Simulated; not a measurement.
Problem. S in space group P2/c (No. 13; Pearson symbol mP32) is relaxed with PBEsol (plane waves, PAW). What lattice parameters of the conventional cell result?

Solution. a = 8.301 Å, b = 13.189 Å, c = 9.469 Å, β = 122.3°.

Problem. Give the free coordinates with the occupied sites.

Solution. In one choice of origin and axes:

```
atom  site  symmetry       x       y       z
----  ----  --------  ------  ------  ------
S       4g         1  0.3533  0.6535  0.1773
S       4g         1  0.1888  0.4197  0.1550
S       4g         1  0.2506  0.5555  0.2802
S       4g         1  0.4103  0.3200  0.2939
S       4g         1  0.0939  0.2188  0.8776
S       4g         1  0.2654  0.0152  0.5055
S       4g         1  0.3146  0.1221  0.9316
S       4g         1  0.1457  0.1132  0.3054
```

Problem. Is it a metal or does it have a gap at this level?

Solution. A gap of 2.18 eV, indirect.

The workflow started from a Materials Project entry (that database holds measured and hypothetical structures alike); the Crystallography Open Database files this formula in space group No. 13, but the cells were not matched. It is not the phase usual at ambient conditions (space group No. 70). The cell was relaxed with PBEsol under the symmetry of its start; whether a distortion lowers the energy is not shown. A crystal of weakly bound molecules computed without a dispersion correction: the cell and the soft elastic constants depend strongly on that.

Potentials: the later of the program's two PAW sets.
